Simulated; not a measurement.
Data:

ZrN (rock salt)

```
CELL_PARAMETERS angstrom
      0.00000     4.58649     4.58649
      2.29325     2.29325     4.58649
      2.29325     2.29325     0.00000
ATOMIC_POSITIONS crystal
  N  0.00000 0.00000 0.00000
  N  0.50000 0.00000 0.00000
  Zr 0.00000 0.50000 0.50000
  Zr 0.50000 0.50000 0.50000
```

A phonon eigenvector at X = (0.5, 0.5, 0.0) is frozen into this cell: atom i moves by Q times the vector below, so Q is the largest atomic displacement, in Å. The cell is held. (q is in reciprocal vectors of the primitive cell; the cell shown is doubled to hold the pattern.)

```json
[
 {"atom": "N1", "x": "0.000", "y": "0.000", "z": "-0.455"},
 {"atom": "N2", "x": "0.000", "y": "0.000", "z": "0.455"},
 {"atom": "Zr3", "x": "0.000", "y": "0.000", "z": "-1.000"},
 {"atom": "Zr4", "x": "0.000", "y": "0.000", "z": "1.000"}
]
```

Method: r2SCAN (plane waves to 500 eV, PAW, scalar-relativistic). k mesh 17×17×17 (Γ-centred), Fermi-Dirac smearing 0.05 eV. E stands for the smeared free energy. With partly filled bands, energies and forces of such displacements shift with the k mesh and the smearing. The PAW data are the program's earlier set. ZrN is run without spin polarisation. ZrN was relaxed with its symmetry unable to fall. ΔE is measured from the undisplaced structure.

The scan covers Q from -0.280 to 0.280 Å in 13 points.

Question: Is this a single well or a double well?

Answer: A single well with its minimum at or next to zero displacement.

Question: Which space group does the distorted structure have?

Answer: P4/nmm (No. 129), lowered from Fm-3m.

Question: What is the energy change at Q = 0.280 Å?

Answer: 1550 meV/cell.

Question: What harmonic wavenumber does the curvature at Q = 0 give?

Answer: 227 cm⁻¹.

(For displaced atoms, the force is minus the slope of the energy, and its curvature is a force constant, which sets phonon frequencies.)
